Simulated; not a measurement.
According to DFT-LDA with PAW potentials, Ga2Cu in the tetragonal phase (P4/mmm; Ga on 2h, Cu on 1a) relaxes to a = 2.763 Å, c = 5.690 Å. Against the elements it lies at -0.10 eV/atom, with no fitted shifts.

Electronic character: metallic (no gap).

An equation-of-state fit gives a bulk modulus of 1030 kbar. The highest mode at Γ lies at 250 cm⁻¹.

The first step of the workflow began from a Materials Project structure, measured or hypothetical; the Crystallography Open Database files this formula in space group No. 123, but the cells were not matched. Its standing as an ambient phase is unchecked. Symmetry was held in the LDA relaxation; of distortions, only those at the zone centre were tested. No spin polarisation was allowed. As this level gives no gap, phonon frequencies hold no LO–TO term and depend on the k-mesh and smearing (Fermi–Dirac, 0.1 eV here). Axis ratios of metals converge slowly with the k-mesh, so a and c are less sure than the volume. The references are the lowest solids computed at this level, not always the standard phases. Scalar-relativistic: spin–orbit coupling is off unless named, which matters more the heavier the elements.

Potentials: the later of the program's two PAW sets.
